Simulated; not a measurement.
## MgAu: relaxation

Run with:

```bash
dft run input.yaml --threads 2 --pin off --max-ram 2560MiB --backend cpu --events-out ev --progress --plain --runs-dir out
```

input.yaml:

```yaml
crystal:
  lattice:
    - [3.214328, 0.0, 0.0]
    - [0.0, 3.214328, 0.0]
    - [0.0, 0.0, 3.214328]
  atoms:
    - { symbol: Mg, position: [0.5, 0.5, 0.5] }
    - { symbol: Au, position: [0.0, 0.0, 0.0] }
  symmetry: { tolerance: 0.0003 }
kpoints:
  mp_grid: { grid: [10, 10, 10], shift: [0, 0, 0] }
magnetization:
  spin_polarized: false
scf:
  occupations: { method: fermi_dirac }
  lower_state_search: "off"
hamiltonian:
  pseudopotentials: { kind: paw }
  xc: r2scan
basis:
  ecutwfc: 500
  fft_grid_basis: typed
relax:
  max_steps: 60
  cell: { p_target: 0.0 }
output:
  forces: true
  stress: true
  eigenvalues: true
  bader: true
  populations: true
  elf: true
  write_potential: true
  volumetric_format: npy
  dos:
    e_range: [-12, 8]
    de: 0.05
    projected: { site_lists: { Au: [Au], Mg: [Mg] } }
checkpoint:
  read: saved_state
```

Origin of the cell: a known structure type with other elements, at an estimated volume, so it need not be a known compound.

The smearing width isn't typed, so it takes its default of 0.1 eV.

The saved state is a converged single point of the same cell.

Excerpt of the output:

```
Pseudopotentials: kind: paw
Pseudopotential: Mg, paw, valence charge 10, recommended cutoff 500 eV (meta_gga), Mg.paw
Pseudopotential: Au, paw, valence charge 19, recommended cutoff 500 eV (meta_gga), Au.paw
Functional definition: r2SCAN
  exchange = r2scan_x(k0 = k0, k1 = k1, a1 = a1)
  correlation = r2scan_c
Crystal: 2 atoms, lattice volume = 33.210 Å³
Basis set: ecut = 500 eV, 847 PW (Γ), exchange–correlation on 96×96×96 points (64 copies of the dense FFT grid, shifted against one another)
Bands: 19, of which v1, the nominal top of the filled ones, is band 15 counted from 1 (14 counted from 0)
Symmetry: 48 space group operations
Space group: Pm-3m (ITA 221), of the structure as read, at distance tolerance 9.6e-4 Å
[… 8 lines left out …]
Initial density: read from a saved state, or passed on in memory by an earlier SCF of this step, an earlier step, the calling program or the single point that the run made first
Functional: x = r2scan, c = r2scan; τ floored in thin density (d = 2e-4 eV/Å³)
SCF iter   1: F=-15091.122987 eV  HF=-15091.121533 eV  Δρ=1.82e-3  dr2=5.05e-4  dr2_τ=5.00e-4
SCF iter   2: F=-15091.123198 eV  HF=-15091.123127 eV  Δρ=9.54e-4  dr2=1.28e-4  dr2_τ=6.70e-5
SCF iter   3: F=-15091.123262 eV  HF=-15091.123178 eV  Δρ=5.65e-4  dr2=1.44e-5  dr2_τ=1.61e-5
SCF iter   4: F=-15091.123257 eV  HF=-15091.123256 eV  Δρ=5.54e-5  dr2=2.16e-7  dr2_τ=1.62e-7
SCF iter   5: F=-15091.123257 eV  HF=-15091.123257 eV  Δρ=7.49e-6  dr2=7.53e-9  dr2_τ=2.39e-9
relax step   1: F+E_penalty+E_count = -15091.123257 eV  Δ(F+E_penalty+E_count) = +0.000e0 eV  max|allowed force component| = 0.0 eV/Å  Δτ_max = 0.0000 Å  P = +5.455 GPa  Ω = 33.210 Å³  (5 SCF […]
relax step   2: F+E_penalty+E_count = -15091.141680 eV  Δ(F+E_penalty+E_count) = -1.842e-2 eV  max|allowed force component| = 0.0 eV/Å  Δτ_max = 0.0000 Å  P = -2.632 GPa  Ω = 36.052 Å³  energ […]
relax step   3: F+E_penalty+E_count = -15091.151055 eV  Δ(F+E_penalty+E_count) = -9.375e-3 eV  max|allowed force component| = 0.0 eV/Å  Δτ_max = 0.0000 Å  P = -0.272 GPa  Ω = 35.075 Å³  energ […]
relax step   4: F+E_penalty+E_count = -15091.151177 eV  Δ(F+E_penalty+E_count) = -1.219e-4 eV  max|allowed force component| = 0.0 eV/Å  Δτ_max = 0.0000 Å  P = -0.005 GPa  Ω = 34.974 Å³  energ […]
relax step   5: F+E_penalty+E_count = -15091.151810 eV  Δ(F+E_penalty+E_count) = -6.328e-4 eV  max|allowed force component| = 0.0 eV/Å  Δτ_max = 0.0000 Å  P = -0.001 GPa  Ω = 34.974 Å³  stress off target by 1.40e-3 GPa […]
SCF 5 converged in 8 iterations: F = -15091.151810 eV  dr2 = 1.20e-12
basis re-selected at this cell: Δ(F+E_penalty+E_count) = -6.328e-4 eV, ΔP = +0.004 GPa vs the last step (what re-selecting the basis moved, of the pressure what is left beyond the Pulay corre […]
SCF converged after 8 iterations
Free energy (F): -15091.151810 eV
Harris-Foulkes:  -15091.151810 eV  (|F-HF|=3.64e-12)
Internal energy: -15091.139169 eV  (E = F + TS)
E sigma→0 (E₀):  -15091.145489 eV
Entropy (-TS):   -0.012640 eV (-6.320 meV/atom)
Fermi energy:    14.093560 eV
--- Per-component energies (eV) ---
  E_band       = -646.981460
  E_kinetic    = 681.551098
  E_local      = -3480.327249  (includes V_loc(G=0)·N_el)
  E_nonlocal   = 168.467037
  E_hartree    = 1362.651451
  E_xc         = -246.640769
  E_vxc        = -349.578358  (∫ρ·V_xc dr)
  E_paw        = -10026.049930  (= ΣΔE_a)
  E_vpaw       = -416.982640  (= ΣTr[D̂ρ^β])
  E_aug_tail   = 0.000698  (compensation charges beyond the density's cutoff)
  E_vtau       = 24.585095  (kinetic-family band-sum trace: ∫τ·v_τ [+ j·A + Jᵃ·Aᵃ] dr)
  E_ewald      = -3550.588972
  E_core_change = -0.202532  (= ΣΔE_core)
  E_smearing   = -0.012640  (= −TS)
  Σ components = -15091.151810   (vs F -15091.151810, Δ=0.00e0)
--- Forces (eV/Å), atoms counted from 1 ---
  atom   1  Mg     0.000000     0.000000     0.000000
  atom   2  Au     0.000000    -0.000000     0.000000
  max |Σ_I F_I| component: 0.0 eV/Å
--- Stress (GPa, compression-positive) ---
       -0.001404       0.000000      -0.000000
        0.000000      -0.001404      -0.000000
       -0.000000      -0.000000      -0.001404
  P = ⅓ Tr σ = -0.0014 GPa (-0.014 kbar)
--- Relaxed structure (4 steps of the walk, 4 accepted, 1 SCFs on fresh bases) ---
  F+E_penalty+E_count = -15091.151810 eV   max|allowed force component| = 0.0 eV/Å   (the final SCF, on the basis selected at the relaxed cell)
  cell:  # Å, volume = 34.9743 Å³
    - [3.270266, 0.0, 0.0]
    - [0.0, 3.270266, 0.0]
    - [0.0, 0.0, 3.270266]
  atoms:
    - { symbol: Mg, position: [0.500000, 0.500000, 0.500000] }
    - { symbol: Au, position: [0.0, 0.0, 0.0] }
--- Löwdin populations: 2 sites ---
  site symbol       q [e]
     0     Mg      9.0514
     1     Au     19.3387
  spilling = 0.021032 (of n_electrons = 29.000000)
--- Bader charges: 2 sites ---
  site symbol  charge [e]  shift [e]
     0     Mg      1.6227     0.0001
     1     Au     -1.6227     0.0001
  estimated error of the sums over rays = 9.5e-5 e
```

Before:

Space group Pm-3m (No. 221); the run's cell has a = 3.214 Å, b = 3.214 Å, c = 3.214 Å, α = 90.00°, β = 90.00°, γ = 90.00°. Shortest distances: Au–Mg 2.78 Å, Mg–Mg 3.21 Å, Au–Au 3.21 Å.

The relaxed structure.

Space group Pm-3m (No. 221); the run's cell has a = 3.270 Å, b = 3.270 Å, c = 3.270 Å, α = 90.00°, β = 90.00°, γ = 90.00°. Shortest distances: Au–Mg 2.83 Å, Mg–Mg 3.27 Å, Au–Au 3.27 Å.

| Quantity | Value |
| --- | --- |
| Free energy lowered by | 14.3 meV/atom |
| Volume change | 5.31 % |
| Final pressure | 0.00 GPa |
| Relaxation steps listed | 5 |
| Gap on the mesh | none (metal) |

Caveats: no moments, though an odd count or open d shells may carry them; no spin-orbit coupling, though heavy elements are present; the relaxation held the start's symmetry, so the end may be a saddle point.

The run took 17 s on 2 threads of Arm Neoverse V1, with other jobs on the host, peak memory 0.41 GiB, from a saved density.
